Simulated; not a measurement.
Q: MoIr in space group Pmma (No. 51; Ir on 2f, Mo on 2e) is relaxed with plane-wave PAW PBEsol. What lattice parameters of the conventional cell result?

A: a = 4.412 Å, b = 2.746 Å, c = 4.795 Å.

Q: Give the free coordinates with the occupied sites.

A: In one choice of origin and axes:

| atom | site | symmetry | x | y | z |
|---|---|---|---|---|---|
| Ir | 2f | mm2 | 0.2500 | 0.5000 | 0.6746 |
| Mo | 2e | mm2 | 0.2500 | 0.0000 | 0.1705 |

The workflow started from an entry of the Crystallography Open Database (COD). Whether it is the stable phase at ambient conditions was not checked. The PBEsol relaxation kept the symmetry of its start; its stability against distortions is not shown here. No spin polarisation was allowed. Axis ratios of metals converge slowly with the k-mesh, so a and c are less sure than the volume. Spin–orbit coupling is left out wherever it is not named.

Potentials: the later of the program's two PAW sets.
